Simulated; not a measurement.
**SnPO4F: 119Sn Mössbauer parameters**

Cell: a Materials Project structure (computed, not necessarily an observed phase).

Space group Pnma (No. 62); a = 7.7349, b = 6.4003, c = 7.2897 Å.

| site | Wyckoff | site symmetry | x | y | z |
| --- | --- | --- | --- | --- | --- |
| Sn | 4c | .m. | 0.8723 | 0.7500 | 0.2459 |
| P | 4c | .m. | 0.1281 | 0.7500 | 0.8735 |
| O9 | 4c | .m. | 0.9612 | 0.7500 | 0.9872 |
| O13 | 8d | 1 | 0.1309 | 0.9391 | 0.7461 |
| O21 | 4c | .m. | 0.2884 | 0.7500 | 0.9954 |
| F | 4c | .m. | 0.1205 | 0.7500 | 0.3469 |

One atom of each set is listed.

The numbers come from a DFT calculation (PBE, plane waves and PAW, scalar-relativistic, 420 eV cutoff, Γ-centred 3×3×3 k-points, Fermi–Dirac smearing 0.02 eV).

Isomer shifts (against SnO₂) follow from the electron density at the nucleus, δ = α(ρ − ρ₀), with α = 0.099 mm s⁻¹ a₀³ and ρ₀ = 183191.44 a₀⁻³ from a line fitted to 8 measured compounds at this level of theory (rms miss 0.12 mm/s). ΔE_Q = ½eQV_zz(1 + η²/3)^½ with Q = -0.132 b for the 23.9 keV state.

Question: Give the isomer shift and quadrupole splitting of each Sn site.

Answer: 

| site | atoms | first shell | ρ − ρ₀ (a₀⁻³) | δ (mm/s) | ΔE_Q (mm/s) | η |
| --- | --- | --- | --- | --- | --- | --- |
| Sn | 4 | 4 O at 1.99–2.01 Å, 2 F at 2.06 Å | -3.5 | -0.35 | -1.52 | 0.16 |

The shift of Sn is typical of Sn(IV) in an ionic setting.

At this cell the PBE pressure is 7 GPa, so with PBE the cell would grow if it were relaxed. The entry's cell may itself be off. The largest force is 0.7 eV/Å, so the atoms aren't at the calculated equilibrium and relaxing them would move these values. Without spin–orbit coupling (the program notes it for Sn) the gradients can shift by some per cent, and by up to a factor of two, as the program warns.

Cost: the run behind this (28 atoms in its input) needed 31 s of wall time on one thread of Intel Xeon Platinum 8488C (Sapphire Rapids). Command: `dft run input.yaml --threads 1 --pin off --max-ram 2560MiB --backend cpu --events-out ev --progress --plain --runs-dir out`. The host was shared, and the program was a development build.
